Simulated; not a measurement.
# LuAgTe2 in 6 trial structures

LuAgTe2 was placed in 6 structures, taken from a database of computed structures, borrowed from other compounds or built from prototypes, and relaxed with PBEsol and then r2SCAN+rVV10 in a plane-wave code, symmetry kept. Energies are static, from a final single point; gaps are the least over its mesh and special points. Computed values for non-magnetic cells; some structures come from databases, others from prototypes and may be hypothetical.

| start | ends in | volume (Å³/atom) | energy, r2SCAN+rVV10 (meV/atom) | gap, r2SCAN+rVV10 (eV) | shaken (PBEsol) |
| --- | --- | --- | --- | --- | --- |
| KCrO2 type (No. 194) | P6_3/mmc | 27.84 | 132 | 0.84 | returns (8 atoms) |
| database cell P3m1 (4 atoms) | P3m1 | 30.34 | 0 | 1.34 | returns (8 atoms) |
| LiGaO2 type (No. 166) | R-3m | 27.83 | 21 | 1.04 | returns (8 atoms) |
| NaAlTe2 type (No. 140) | I4/mcm | 25.07 | 204 | metal | falls 4 meV |
| MgZrN2 type (No. 141) | I4_1/amd | 27.90 | 39 | 0.34 | falls 29 meV |
| AlCuO2 type (No. 166) | R-3m | 34.94 | 103 | 1.07 | returns (8 atoms) |

Energies count from the lowest cell; the last column tells what a randomly displaced small cell does when relaxed without symmetry, which tests only the distortions that fit it.

Of the symmetric cells the lowest is the one started from database cell P3m1 (4 atoms), which ends in P3m1 (No. 156), 21 meV an atom below the next (LiGaO2 type (No. 166)). Other structures, not tried here, could lie lower.

The cells shaken are PBEsol's, whose volumes can differ from those tabled by ten per cent. The falls are PBEsol's, in meV an atom on the shaken cell's own mesh; a cell that falls isn't a minimum, and its place in the table may change once it distorts.

The cells in order of energy (the first three):
- database cell P3m1 (4 atoms): P3m1, 30.34 Å³ an atom. Lu has 6 Te at 2.98–3.08 Å; Ag has 4 Te at 2.72–2.82 Å; Te has 3 Ag at 2.82 Å and 3 Lu at 3.08 Å; Te has 1 Ag at 2.72 Å and 3 Lu at 2.98 Å.
- LiGaO2 type (No. 166): R-3m, 27.83 Å³ an atom. Lu has 6 Te at 3.03 Å; Ag has 6 Te at 3.03 Å; Te has 3 Lu at 3.03 Å and 3 Ag at 3.03 Å.
- MgZrN2 type (No. 141): I4_1/amd, 27.90 Å³ an atom. Around Lu lie 6 Te at 3.01 Å; around Ag lie 6 Te at 3.01–3.17 Å; around Te lie 3 Ag at 3.01–3.17 Å and 3 Lu at 3.01 Å.

The lowest symmetric cell:
```xyz
4
Lattice="4.3678 0.0000 0.0000 -2.1839 3.7827 0.0000 0.0000 0.0000 7.3464" Properties=species:S:1:pos:R:3 pbc="T T T"
Lu    0.0000    0.0000    4.3278
Ag    0.0000    2.5218    0.0158
Te    2.1839    1.2609    6.0932
Te    0.0000    2.5218    2.7309
```

No spin-orbit coupling is included; it can move band edges with weight on the heavy atoms by tenths of an eV.

Wall time of the runs with 4 to 8 atoms in the input: r2SCAN+rVV10 single point (6 runs), 13 to 49 s each; PBEsol relaxation (12 runs), 16 s to 16 min each; r2SCAN+rVV10 relaxation (6 runs), 37 s to 1.9 min each. They ran on 2 to 4 threads of various AMD EPYC, Arm Neoverse and Intel Xeon processors. Launch command of the longest: `dft run input.yaml --threads 2 --pin off --max-ram 2211MiB --backend cpu --events-out ev --progress --plain --runs-dir out`. Each time covers all that its run computed. The hosts were shared, and the program was a development build.
